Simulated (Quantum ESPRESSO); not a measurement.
# CsGeI₃: field gradients at the nuclei

```
CELL_PARAMETERS angstrom
      4.35337    -4.22419     0.00000
      4.35337     4.22419     0.00000
     -0.32426     0.00000     6.11949
ATOMIC_POSITIONS crystal
  Cs 0.91099 0.91099 0.58661
  Ge 0.37265 0.37265 0.13414
  I  0.41162 0.41162 0.58077
  I  0.91993 0.40881 0.09324
  I  0.40881 0.91993 0.09324
```
Geometry: a computed entry of the Materials Project; it was not checked against measured cells. It is CsGeI3 in Cm; whether this form has been observed was not checked. Stability against distortions was not tested. Forces on the atoms reach 0.19 eV/Å at this level.

Computed: field gradients by a PBE PAW density (pw.x of a modified build of Quantum ESPRESSO, JTH datasets) with the all-electron reconstruction of Petrilli and co-workers, 20 Ha, k-mesh 4×4×4 through Γ.

```
site             site symmetry  Vzz (10²¹ V/m²)   η_Q    ∣C_Q∣ (MHz)
---------------  -------------  ---------------  ----  -------------
Cs (atom 1)                  m             1.08  0.14  0.090 (¹³³Cs)
Ge (atom 2)                  m            -1.42  0.12    6.72 (⁷³Ge)
I1 (atom 3)                  m            44.85  0.01     755 (¹²⁷I)
I2 (atoms 4, 5)              1            44.64  0.02     751 (¹²⁷I)
```

Quadrupole moments taken as inputs (sizes, barn, from the tables of PySCF and pymatgen): ¹³³Cs 0.00343, ⁷³Ge 0.196, ¹²⁷I 0.696.

Convention: |Vzz| is the largest principal value, η_Q = (Vxx − Vyy)/Vzz, |C_Q| = |eQVzz/h|. Cores are frozen. Cs, Ge, I had no test against all-electron runs. Spin–orbit coupling is left out, a limit on Cs, I.
